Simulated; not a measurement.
Screening note. For a tunnel junction or a leaky gate film, the slowest evanescent state at the electrodes' Fermi level sets the resistance.

The reference row is sapphire. The Fermi level is put at mid-gap. Of the planes computed for each crystal, the one with the slowest decay is listed. Wanted: the thickness for 6 decades of attenuation, and how many decades a 1.0 nm film gains over the reference.

Computed with a plane-wave PAW program. plane, in the cell as filed, gap, decay constant k, slowest state: r²SCAN, complex band structure, on cells taken as filed or relaxed beforehand.

Not checked to be the ambient phase: CaZnSi2O6 (C2/c, mS40); LiGaSi2O6 (C2/c, mS40); NaGaSi2O6 (C2/c, mS40). Cells under pressure at the level used (negative: too large): CaZnSi2O6 (C2/c, mS40) −6 GPa, LiGaSi2O6 (C2/c, mS40) −7 GPa, NaGaSi2O6 (C2/c, mS40) −7 GPa, sapphire −7 GPa. Spin–orbit coupling is left out unless named; no shift is given for LiGaSi2O6 (C2/c, mS40), NaGaSi2O6 (C2/c, mS40).

Definitions used: decades per nm = 2k × 10 Å/ln 10 = 8.686 k; thickness = 6/(decades per nm); extra decades of a 1.0 nm film = 1.0 × (row − reference).

| crystal | plane, in the cell as filed | gap on the mesh (eV) | k at mid-gap (1/Å) | planes computed | slowest state | decades per nm | thickness (nm) | decades beyond the reference |
|---|---|---|---|---|---|---|---|---|
| CaZnSi2O6 (C2/c, mS40) | (100) | 4.74 | 0.386 | 3 | at Γ | (withheld) | (withheld) | (withheld) |
| LiGaSi2O6 (C2/c, mS40) | (100) | 4.99 | 0.390 | 3 | at Γ | (withheld) | (withheld) | (withheld) |
| NaGaSi2O6 (C2/c, mS40) | (100) | 4.90 | 0.381 | 3 | at Γ | (withheld) | (withheld) | (withheld) |
| sapphire (α-Al2O3), reference | (001) | 6.77 | 0.391 | 3 | at Γ | 3.396 | 1.77 | 0.0 |

Problem. Complete the blanks.

Solution. 
- NaGaSi2O6 (C2/c, mS40): decades per nm: 8.686 × 0.381 = 3.309; thickness: 6/3.309 = 1.81 nm; decades beyond the reference: 1.0 × (3.309 − 3.396) = −0.1.
- LiGaSi2O6 (C2/c, mS40): decades per nm: 8.686 × 0.390 = 3.388; thickness: 6/3.388 = 1.77 nm; decades beyond the reference: 1.0 × (3.388 − 3.396) = 0.0.
- CaZnSi2O6 (C2/c, mS40): decades per nm: 8.686 × 0.386 = 3.353; thickness: 6/3.353 = 1.79 nm; decades beyond the reference: 1.0 × (3.353 − 3.396) = 0.0.

Ranking by decades per nm, highest first: sapphire (3.396 ± 0.20) ≈ LiGaSi2O6 (C2/c, mS40) (3.388 ± 0.20) ≈ CaZnSi2O6 (C2/c, mS40) (3.353 ± 0.20) ≈ NaGaSi2O6 (C2/c, mS40) (3.309 ± 0.20). The ± follows from allowances picked for this note (decay constant k 6 %), carried to first order and added in quadrature; ≈ joins neighbours closer than their two ± added in quadrature. On this figure 0 of 3 candidates do clearly better than the reference.

The gaps are the functional's own, as a rule smaller than measured ones, and k shrinks with them; planes not computed could decay more slowly; interface matching and symmetry filtering by the electrodes are not included. Where several phases of a formula are at hand, those over 0.1 eV/atom above the lowest were not drawn (by r²SCAN where it compared them, else by the largest value; a layered or molecular lowest phase counts only with a dispersion term); other phases could lie lower still. Crystals of Pb, Bi, Tl or Hg, those whose gap spin–orbit coupling moves by over 0.3 eV, and those of Te, I or Sb with no such test at hand were not drawn. Rows were sampled with a lean to familiar crystals, related or not, whatever their agreement with measurement; tables with many equal figures were not kept. Limits of the draw: gap over 1 eV, no layered crystals, primitive or conventional cells alone; no unfamiliar magnets, and cubic perovskites only if shown or known to be stable. As a rule kept out of such tables: 4f compounds, open-shell compounds run without a Hubbard term, cells found unstable in the tests at hand, cells close to a higher symmetry, and runs set to a pressure or over 12 % in volume from the crystal's fullest run.
